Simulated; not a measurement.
# La₂B₃Br, a cell with some sites substituted

```xyz
12
Lattice="3.8700 0.0018 -0.0086 -1.9334 3.3553 0.0006 -0.0341 -0.0172 15.3267" Properties=species:S:1:pos:R:3 pbc="T T T"
Br    1.9546    3.2676    7.5727
Br   -1.8586    3.2571    0.1415
B     0.8445    2.7867    4.1032
B     2.0122    2.2654   11.6840
B    -1.1844    2.6685    3.7960
B     0.9928    0.5740   11.3990
B     0.0339    0.9955    3.5300
B     2.9550    0.5889   11.4221
La    1.9003    1.0481    5.3129
La    0.0035    2.1802   13.3554
La    2.0337    1.1561    2.0377
La    0.0682    2.0936    9.4882
```

Method: PBE, no spin polarisation; PAW, plane waves to 420 eV, 5×5×2 (shifted by 0.5, 0.5, 0 steps) mesh, fermi-dirac occupations (width 0.1 eV), atoms fixed.

Task: Where is the largest force?

Result: The largest is on La9: 6.60 eV/Å, components (-0.34, 0.41, 6.58). It makes 128° with the line to a nearest neighbour, B3 at 2.20 Å.

Task: Is the cell too large or too small?

Result: The pressure is 15.6 GPa (compression positive), so with the atoms held at these fractions the cell would first expand; the forces are large, so a full relaxation may end otherwise. The principal stresses 7.7, 12.2, 27.0 GPa differ, so its shape would change too.

Task: Is it stable against the elements?

Result: -0.12 eV an atom against the elements' usual phases (free molecules for gases, crystals otherwise, with no correction for O₂ or N₂), so it is bound against them; other compounds may still compete. Relaxing would lower it.

Task: Metal or insulator?

Result: It is a metal, with about 5.3 states/eV a cell as the mean within 0.25 eV of the Fermi level, mostly La d (51 %) and B p (24 %).

Task: Which element gives electrons and which takes them?

Result: Bader charges in e: La +1.13 to +1.27, B -0.60 to -0.50, Br -0.82. In the mean La gives up most and Br takes most.

Origin: a cell with some sites substituted, so it need not be a known compound. Caveats: many states at the Fermi level without spin polarisation, so a magnetic state may lie lower; the k mesh is coarse if the cell is a metal; atoms or cell far from equilibrium; f levels without a U or exact exchange are poorly placed.

Time and hardware: the run behind this (12 atoms in its input) took 2.1 min on 2 threads (processor not recorded). The program was a development build.
